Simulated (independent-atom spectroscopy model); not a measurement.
Simulated for a thin foil from relativistic binary-encounter-Bethe cross sections with tabulated yields, Coster-Kronig feeding and branching; no absorption or detector response. Only a fixed set of main lines is modelled (Kα, Kβ; from Sc Lℓ, Lη, Lα, Lβ1-4,6,15, Lγ1-3; from Gd Mα and Mβ, which are rough), and Siegbahn partners within 80 eV are merged at their weighted mean. Lines under 0.5 % are left out. Conditions: 200 keV beam, spectrum up to 10 keV.

**Question.** Every element of the compound shows at least one peak. Which elements are present, and in what ratio?

| energy (keV) | relative intensity |
| --- | --- |
| 0.615 | 7.8 |
| 0.628 | 2.1 |
| 0.704 | 73.5 |
| 0.718 | 21.0 |
| 0.792 | 4.2 |
| 1.037 | 2.4 |
| 1.068 | 0.92 |
| 1.188 | 49.5 |
| 1.219 | 20.9 |
| 1.291 | 2.7 |
| 1.582 | 42.5 |
| 1.633 | 11.8 |
| 6.400 | 100.0 |
| 6.753 | 1.1 |
| 7.058 | 13.4 |
| 7.650 | 23.7 |
| 8.607 | 2.0 |
| 8.709 | 10.2 |
| 8.847 | 2.6 |
| 9.048 | 4.1 |
| 9.876 | 41.6 |

In this model the signal per atom, relative to the largest, is 0.588 for the peak at 6.400, 0.583 for the peak at 1.188, 1.00 for the peak at 1.582.

**Answer.** LuFe₄Ge₂. Assignments: 0.615 Fe Lℓ, 0.628 Fe Lη, 0.704 Fe Lα1,2, 0.718 Fe Lβ1, 0.792 Fe Lβ3,4, 1.037 Ge Lℓ, 1.068 Ge Lη, 1.188 Ge Lα1,2, 1.219 Ge Lβ1, 1.291 Ge Lβ3,4, 1.582 Lu Mα1,2, 1.633 Lu Mβ, 6.400 Fe Kα1,2, 6.753 Lu Lℓ, 7.058 Fe Kβ1,3, 7.650 Lu Lα1,2, 8.607 Lu Lβ4, 8.709 Lu Lβ1, 8.847 Lu Lβ3, 9.048 Lu Lβ2,15, 9.876 Ge Kα1,2. Intensity over signal per atom gives Fe 100.0/0.588 ≈ 170, Ge 49.5/0.583 ≈ 85, Lu 42.5/1.00 ≈ 42, in the ratio 4 : 2 : 1.
